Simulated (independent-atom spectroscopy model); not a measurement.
Angle-resolved photoemission from 4.4 nm Ta on Al₂O₃

Model calculation of the angle-resolved photoelectron peak ratio of a uniform film on a substrate, with effective attenuation lengths from TPP-2M inelastic mean free paths (nominal band gaps) corrected for elastic scattering by the single-scattering albedo, Dirac-Hartree-Slater cross sections, magic-angle geometry in the dipole approximation. Angles are from the surface normal. Film Ta (15.3 g/cm³) on Al₂O₃ (3.95 g/cm³), photon energy 1253.6 eV, peaks Ta 4d5/2 (film) and O 1s (substrate).

Attenuation lengths: 1.32 nm for the film peak in the film, 1.02 nm for the substrate peak in the film and 1.62 nm in the substrate.

The ratio is R = R∞·[1 − exp(−d/(L_f cos θ))]/exp(−d/(L_s cos θ)), with L_f and L_s the first two lengths and R∞ = 1.613 the ratio of the bulk signals, which holds the third.

```csv
emission angle (°),film/substrate ratio
0,115
10,123
20,152
30,226
```
